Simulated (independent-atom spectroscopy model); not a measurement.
Simulated: angle-resolved photoelectron peak ratio of a uniform film on a substrate, with effective attenuation lengths from TPP-2M inelastic mean free paths (nominal band gaps) corrected for elastic scattering by the single-scattering albedo, Dirac-Hartree-Slater cross sections, magic-angle geometry in the dipole approximation. Angles are from the surface normal. Film CuO (6.15 g/cm³) on Al₂O₃ (3.95 g/cm³), photon energy 1253.6 eV, peaks Cu 2p3/2 (film) and Al 2s (substrate).

Attenuation lengths: 0.627 nm for the film peak in the film, 1.72 nm for the substrate peak in the film and 2.39 nm in the substrate.

Q: The model is R = R∞·[1 − exp(−d/(L_f cos θ))]/exp(−d/(L_s cos θ)), with L_f and L_s the lengths of the film and substrate peaks in the film, and R∞ = 6.070 the ratio of the two bulk signals. How thick is the film?

```
emission angle (°)  film/substrate ratio
                 0                  38.8
                10                  40.0
                20                  43.8
                30                  52.0
                40                  68.9
                45                  84.4
                50                   110
                55                   156
```

A: d = 3.2 nm. At normal emission 1 − exp(−d/L_f) = 0.994 and exp(−d/L_s) = 0.155, which gives R ≈ 38.8.
